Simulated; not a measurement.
## rocksalt-structured PaSi: a workflow

The computed numbers are results of PBE+U (U_eff = 3 eV on Pa 5f), scalar-relativistic (collinear spin) in a plane-wave PAW code at 420 eV, 10×10×10 k-mesh, Gaussian smearing of 0.05 eV; PAW files: the program's generated set soft_2.

This is a trial structure made by placing the elements on a prototype's sites, so it needn't be the stable form.

The first cell:

```
CELL_PARAMETERS angstrom
0.00000 2.87737 2.87737
2.87737 0.00000 2.87737
2.87737 2.87737 0.00000
ATOMIC_POSITIONS crystal
Pa 0.50000 0.50000 0.50000
Si 0.00000 0.00000 0.00000
```

Moments typed, the run going on from the state of an earlier one (μB, in the order of the atoms): 0.05, 0.0.

The steps in volume:

```tsv
run	level	k-mesh	kind	V (Å³/atom)	P (GPa)	E − E(final) (meV/atom)	gap on the mesh (eV)	largest moment (μB)
1	PBE+U	10×10×10	fixed cell	23.82	1.1	177.1	metal	0.00
2	PBE+U	10×10×10	fixed cell	24.04	0.0	176.4	metal	0.00
3	PBE+U	10×10×10	fixed cell, lower orbital state	25.12	2.0	3.1	metal	0.85
4	PBE+U	10×10×10	fixed cell, lower orbital state	25.65	0.0	0.0	metal	0.85
```

At this volume the pressure is -0.03 GPa.

The final structure (symmetry read at 0.01 Å). It takes space group Fm-3m (No. 225, cubic). Conventional cell: a = 5.899 Å, b = 5.899 Å, c = 5.899 Å, α = 90.00°, β = 90.00°, γ = 90.00°. Pa (site symmetry m-3m) has 6 Si at 2.95 Å as nearest neighbours. Around Si (site symmetry m-3m) lie 6 Pa at 2.95 Å. (Shells end 15 % past the nearest neighbour.)

The electronic state has lower symmetry than the lattice and leaves a non-hydrostatic stress of up to 0.7 GPa in this cell.

Of 4 converged starts of the open shells, 2 reached the lowest state found; the highest ended 142 meV/atom above it. Among 5 magnetic starts the lowest energy, to 0.5 meV/atom, came from: ferromagnetic. The next state (antiferromagnetic, doubled cell, propagation vector (0, 1/2, 1/2)) lies 2.6 meV/atom higher. At the final geometry the gap, band path included, is zero (metallic) and the site spin moments are Pa 0.85 μB. The equation of state gives B0 = 91 GPa and B0′ = 4.0. The runs in the table took roughly 3 core-minutes.

Open d and f shells can converge to several self-consistent states; this is the one that the run reached. These numbers lack spin–orbit coupling. The order of the orbitals lowers the symmetry, along an axis that is one of several equivalent ones. Site moments are of spin, integrated over atomic spheres. A displaced or strained copy of the relaxed cell lay 1.4 meV/atom lower, so the structure isn't a true minimum at this level, unless the mesh, which matters in a metal, makes it so. A U this large suits insulating oxides and halides; in metallic or weakly ionic compounds it tends to overlocalise the f shell and to swell the cell, often by several per cent. Moments, order and f weight that it makes in a metal aren't predictions.
